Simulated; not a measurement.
## What moves the field gradients of SrCl₂O₄?

Cell of run 1: a structure deposited in the COD, atoms as given.

```cif
data_SrCl2O4
_symmetry_space_group_name_H-M 'Ccce:1'
_symmetry_Int_Tables_number 68
_cell_length_a 5.9799
_cell_length_b 12.7519
_cell_length_c 5.9787
_cell_angle_alpha 90.000
_cell_angle_beta 90.000
_cell_angle_gamma 90.000
loop_
_atom_site_label
_atom_site_type_symbol
_atom_site_symmetry_multiplicity
_atom_site_Wyckoff_symbol
_atom_site_fract_x
_atom_site_fract_y
_atom_site_fract_z
Sr Sr 4 b 0.5000 0.0000 0.0000
Cl Cl 8 f 0.5000 0.3246 0.0000
O O 16 i 0.8443 0.8947 0.8505
```

One atom of each set is listed; the run and its k-mesh use a cell of 14 atoms with edges of 7.04, 7.04, 5.98 Å.

Relaxed positions (PBE, cell held):

Sr (0.5000, 0.0000, 0.0000)
Cl (0.5000, 0.3273, 0.0000)
O (0.8436, 0.8970, 0.8457)

All runs are DFT with the program (plane waves and PAW, scalar-relativistic unless spin–orbit coupling is named, Γ-centred meshes, Fermi–Dirac smearing where given) in this cell.

Run 1: PBE, atoms as given; 420 eV, 6×6×5 k-points, smearing 0.05 eV.
Run 2: PBE, atoms relaxed; 420 eV, 6×6×5 k-points, smearing 0.05 eV.
Run 3: r2SCAN, at the relaxed atoms; 500 eV, 6×6×5 k-points, smearing 0.05 eV.
Run 4: PBE with spin–orbit coupling, at the relaxed atoms; 420 eV, 6×6×5 k-points, smearing 0.05 eV.

```
run  Sr V_zz (η)   Cl V_zz (η)   O V_zz (η)
  1  2.96 (0.67)  -54.7 (0.46)  22.4 (0.36)
  2  3.69 (0.20)  -54.7 (0.46)  22.9 (0.36)
  3            ?             ?            ?
  4  3.69 (0.20)  -54.7 (0.46)  22.9 (0.36)
```

V_zz in 10²¹ V/m².

Problem. Estimate the row of run 3.

Solution. Sr: 3.81 (0.20); Cl: -54.9 (0.47); O: 24.3 (0.34). It lies nearest to run 2, from whose tensors on these sites it differs by 1.35 at most (largest principal value of the difference, on O). Taken one at a time, the functional (r2SCAN with its higher cutoff) moves the tensors on these sites by up to 1.35 (largest principal value of the change, on O), the positions of the atoms (as given or relaxed) by 1.30 (Cl), spin–orbit coupling by 0.00.

In runs 1, 3 the atoms aren't at the calculated equilibrium (largest force 0.58, 0.39 eV/Å).

Run times: 4 timed runs behind this (inputs of 14 atoms) took 38 s to 6.7 min of wall time each, on one thread of Arm Neoverse V2. Launch command: `dft run input.yaml --threads 1 --pin off --max-ram 3072MiB --backend cpu --events-out ev --progress --plain --runs-dir out`. The hosts were shared, so the times are rough. The program was a development build.
